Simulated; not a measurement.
Al₃SiCN₃:
```cif
data_CAl3N3Si
_chemical_formula_sum 'Al3 N3 Si1 C1'
_space_group_name_H-M_alt 'P3m1'
_space_group_IT_number 156
_space_group_name_Hall 'P 3 -2"'
_cell_length_a 3.12632
_cell_length_b 3.12632
_cell_length_c 9.98640
_cell_angle_alpha 90.000
_cell_angle_beta 90.000
_cell_angle_gamma 120.000
loop_
_atom_site_label
_atom_site_type_symbol
_atom_site_symmetry_multiplicity
_atom_site_Wyckoff_symbol
_atom_site_fract_x
_atom_site_fract_y
_atom_site_fract_z
_atom_site_occupancy
Al1 Al 1 c 0.66667 0.33333 0.99942 1
N1 N 1 c 0.66667 0.33333 0.19504 1
Al2 Al 1 a 0.00000 0.00000 0.24534 1
N2 N 1 a 0.00000 0.00000 0.44049 1
Al3 Al 1 c 0.66667 0.33333 0.49045 1
N3 N 1 c 0.66667 0.33333 0.68753 1
Si1 Si 1 a 0.00000 0.00000 0.76159 1
C1 C 1 a 0.00000 0.00000 0.93465 1
```

Relaxed with PBEsol.

Question: Which orbitals make up the states near the band edges in DFT-PBEsol with PAW potentials?

Answer: Top 1 eV of the valence band: C 2p 79 %, Al 3p 8 %, Si 3p 5 %. Bottom 1 eV of the conduction band: Si 3p 40 %, N 2s 19 %, Si 3s 13 %, N 2p 8 %, outside the projected shells 10 %. Projections are on Löwdin-orthogonalised atomic valence shells; empty p or d shells of many metals are not among them.

Question: Tabulate the density of states.

Answer: States/eV per cell of 8 atoms, in 0.25 eV bins, energy from the valence-band maximum.

```csv
E (eV),total,N 2p,Al 3p,C 2p
-7.85,1.96,1.17,0.24,0.05
-7.60,3.96,2.38,0.42,0.11
-7.35,2.57,1.47,0.30,0.13
-7.10,1.90,1.09,0.25,0.09
-6.85,3.27,1.95,0.47,0.11
-6.60,2.74,1.60,0.35,0.16
-6.35,3.74,2.28,0.51,0.22
-6.10,3.77,2.42,0.39,0.19
-5.85,3.00,1.99,0.30,0.13
-5.60,3.22,1.93,0.33,0.37
-5.35,3.90,2.34,0.39,0.48
-5.10,2.86,1.88,0.28,0.26
-4.85,3.73,2.46,0.43,0.35
-4.60,3.42,2.28,0.43,0.33
-4.35,4.13,2.85,0.55,0.38
-4.10,4.50,3.11,0.56,0.46
-3.85,3.51,2.55,0.40,0.33
-3.60,4.64,3.25,0.56,0.57
-3.35,3.76,2.58,0.43,0.55
-3.10,4.66,2.58,0.45,1.18
-2.85,4.43,2.27,0.38,1.32
-2.60,3.07,1.46,0.25,1.05
-2.35,1.54,0.58,0.14,0.65
-2.10,0.94,0.19,0.12,0.53
-1.85,0.90,0.11,0.12,0.56
-1.60,0.95,0.09,0.13,0.63
-1.35,1.14,0.08,0.15,0.80
-1.10,1.41,0.09,0.18,1.03
-0.85,0.95,0.05,0.10,0.72
-0.60,0.79,0.03,0.07,0.62
-0.35,0.71,0.02,0.05,0.57
-0.10,0.53,0.01,0.02,0.44
0.15,0.00,0.00,0.00,0.00
0.40,0.00,0.00,0.00,0.00
0.65,0.08,0.01,0.00,0.00
0.90,0.57,0.04,0.03,0.01
1.15,0.74,0.06,0.04,0.02
1.40,0.81,0.08,0.04,0.02
1.65,0.98,0.11,0.06,0.02
1.90,1.37,0.18,0.10,0.04
2.15,1.38,0.21,0.20,0.03
2.40,1.52,0.23,0.32,0.03
2.65,1.47,0.19,0.41,0.04
2.90,1.30,0.15,0.46,0.04
3.15,1.45,0.16,0.55,0.03
3.40,3.57,0.44,1.26,0.08
3.65,2.49,0.33,0.87,0.05
3.90,3.61,0.48,1.35,0.09
4.15,3.60,0.48,1.12,0.11
4.40,2.72,0.43,0.95,0.09
4.65,2.41,0.41,0.79,0.07
4.90,2.76,0.41,0.77,0.09
5.15,3.00,0.49,0.86,0.12
```

The start of the workflow was typed in or built on a structure type; neither database checked (COD, Materials Project) lists it. Whether it is the stable phase at ambient conditions was not checked. Symmetry was held in the PBEsol relaxation; its stability against distortions is not shown here.

Potentials: the earlier of the program's two PAW sets. The files were generated under PBE; for other functionals the program regenerates the frozen cores, and for LDA and PBEsol the local potential too.
